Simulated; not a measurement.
# SnF4: a first pass over candidate cells

Level of theory: DFT PBE, scalar-relativistic, plane waves, PAW. The screen uses 420 eV, coarse Γ-centred meshes (up to 0.6 Å⁻¹ on the start cell), Gaussian smearing of 0.15 eV, tolerances of 0.08 eV/Å and 0.8 GPa and 16 steps at most, with the symmetry of each start kept. No spin polarisation. Energies are free energies per atom, good to about 0.1 eV/atom between metallic cells, end volumes are rough, and groups of ends are read at 0.1 Å.

The candidates are structure types from databases with the species swapped and random cells on Wyckoff sites, with guessed sizes. Not shown: 1 further candidate, unfinished, in doubt or set aside.

| # | made from | sites | V start (Å³/atom) |
| --- | --- | --- | --- |
| 1 | random sites (P6_3/mmc) | Sn 2a; F 4f, 4e | 15.9 |
| 2 | random sites (F-43m) | Sn 4a; F 16e | 15.3 |
| 3 | OsCl4 cell (Cmmm) | Sn 2a; F 4j, 4g | 13.5 |
| 4 | random sites (P4/nmm) | Sn 2c; F 4f, 2b, 2a | 14.4 |
| 5 | OsO4 cell (C2) | Sn 2a; F 4c, 4c | 19.8 |
| 6 | VF4 cell (Pbam) | Sn 2a; F 4g, 4h | 15.6 |
| 7 | random sites (F-43m) | Sn 4b, 4d; F 24g, 4a, 4c | 17.4 |
| 8 | random sites (Immm) | Sn 2d, 2b; F 8n, 8k | 15.9 |
| 9 | SiF4 cell (I-43m) | Sn 2a; F 8c | 19.1 |
| 10 | Nb4Pd cell (Fmmm) | Sn 4a; F 8i, 8i | 16.4 |
| 11 | random sites (P4mm) | Sn 1b; F 4f | 16.0 |
| 12 | La4Mg cell (I4/mmm) | Sn 2a; F 4e, 4e | 18.3 |
| 13 | random sites (P4) | Sn 1a; F 4d | 17.8 |
| 14 | random sites (Immm) | Sn 2d; F 2c, 4i, 2a | 16.1 |
| 15 | FeB4 cell (Pnnm) | Sn 2d; F 4g, 4g | 12.5 |
| 16 | random sites (R3m) | Sn 3a, 3a; F 18c, 3a, 3a | 17.7 |
| 17 | YbGa4 cell (I4/mmm) | Sn 2a; F 4e, 4d | 15.3 |
| 18 | Sn4Pt cell (Ccce) | Sn 4a; F 16i | 13.6 |
| 19 | BiF4 cell (I4/mmm) | Sn 2a, 2b; F 16m | 15.3 |
| 20 | random sites (C222) | Sn 2b; F 4k, 4i | 14.8 |
| 21 | random sites (R3m) | Sn 3a; F 9b, 3a | 16.8 |
| 22 | random sites (P-6m2) | Sn 1a; F 1b, 3j | 18.0 |
| 23 | random sites (P4/mmm) | Sn 1b; F 2g, 2f | 17.7 |
| 24 | random sites (R-3m) | Sn 3b; F 6c, 6c | 15.4 |
| 25 | random sites (Cmmm) | Sn 2a; F 8n | 16.8 |
| 26 | PbF4 cell (I4/mmm) | Sn 2a; F 4e, 4c | 13.9 |
| 27 | random sites (P6/mmm) | Sn 1b; F 2d, 2c | 16.5 |

Question: Rank the ends, and say which starts fall together.

Answer: The lowest end has space group I4/mmm (No. 139) and 14.7 Å³/atom; only candidate 26 reaches it. The lowest start before relaxing, candidate 26, is that one. 4 other ends lie within 0.1 eV/atom of it, so the top isn't resolved yet.

```
 #  E start (eV/atom)  E end (eV/atom)  end group  V end (Å³/atom)       finished  same end as
26               0.02             0.00     I4/mmm             14.7            yes            -
 3               0.21             0.05       Cmmm             16.1            yes            -
 6               0.06             0.05       Pbam             16.1            yes            -
 5               0.60             0.06         C2             15.4  stopped early            -
18               0.35             0.09       Ccce             13.1            yes            -
 9               0.67             0.12      I-43m             18.7            yes            -
19               0.28             0.14     P4/mmm             14.1            yes            -
24               0.82             0.14       R-3m             15.5            yes            -
 1               4.47             0.15   P6_3/mmc             16.6  stopped early            -
 2              32.89             0.22      F-43m             31.7            yes            -
25               2.39             0.39       Cmmm             20.3            yes            -
15               1.40             0.41     P4/mnc             13.8  stopped early            -
21               3.99             0.46        R3m             25.1  stopped early            -
22               1.15             0.55     P6/mmm             14.4            yes            -
20               1.64             0.63       C222             12.8  stopped early            -
13              22.53             0.65       P4/m             21.4  stopped early            -
 7               1.44             0.93      F-43m             16.1            yes            -
12               2.03             0.94     I4/mmm             13.2  stopped early            -
 4               3.05             1.01     P4/nmm             14.5  stopped early            -
17               1.83             1.01     I4/mmm             12.7  stopped early            -
 8               1.56             1.09       Immm             16.9            yes            -
14               4.97             1.21       Immm             18.8            yes            -
27               1.95             1.29     P6/mmm             15.0            yes            -
10               2.45             1.35       Fmmm             16.6  stopped early            -
16               2.59             1.47        R3m             19.1  stopped early            -
11               3.99             1.65     P4/mmm             13.9  stopped early            -
23               2.90             2.03     P4/mmm             25.7  stopped early            -
```

Energies count from the lowest end; groups are read at 0.1 Å. Cells stopped early, at the step cap or the time limit, are upper bounds. Ends are matched loosely, so a merged end can be a slightly distorted copy, and ends listed apart can be strained forms of one structure.

Weakly bound directions are ill-defined at this level, which has no dispersion term (I4/mmm, Cmmm, Pbam, Ccce), and this can change margins and order among such cells. The runs shown took about 19 CPU minutes on Arm Neoverse V1, a shared host. Some types were kept out of the candidates beforehand, so the set may lack a known form.
